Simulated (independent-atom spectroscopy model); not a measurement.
# X-ray reflectivity of LiF / InP

Simulated: specular X-ray reflectivity by Parratt recursion with Névot-Croce roughness and Henke factors; no beam divergence or background; θ is the grazing angle of incidence, not 2θ. Photon energy 17479.3 eV; layers from the top.

```
layer  density (g/cm³)  thickness (nm)  roughness of its top (nm)
  LiF              2.6            4.83                       0.79
  InP             4.81       substrate                        0.5
```

| θ (°) | log₁₀ R |
| --- | --- |
| 0.1 | -0.01 |
| 0.15 | -1.00 |
| 0.2 | -2.65 |
| 0.25 | -4.20 |
| 0.3 | -3.25 |
| 0.35 | -3.19 |
| 0.4 | -3.33 |
| 0.45 | -3.60 |
| 0.5 | -3.97 |
| 0.55 | -4.50 |
| 0.6 | -5.27 |
| 0.65 | -5.87 |
| 0.7 | -5.48 |
| 0.75 | -5.34 |
| 0.8 | -5.39 |
| 0.85 | -5.57 |
| 0.9 | -5.84 |
| 0.95 | -6.18 |
| 1 | -6.53 |
| 1.05 | -6.79 |
| 1.1 | -6.92 |
| 1.15 | -7.01 |
| 1.2 | -7.15 |
| 1.25 | -7.33 |
| 1.3 | -7.54 |
| 1.35 | -7.78 |
| 1.4 | -8.02 |
| 1.45 | -8.24 |
| 1.5 | -8.44 |
| 1.55 | -8.65 |
| 1.6 | -8.86 |

The reflectivity stays below one half from 0.15° on. Away from its ends the grid shows 2 minima deeper than 0.02 in log₁₀ R, and log₁₀ R is -8.9 at 1.6°.
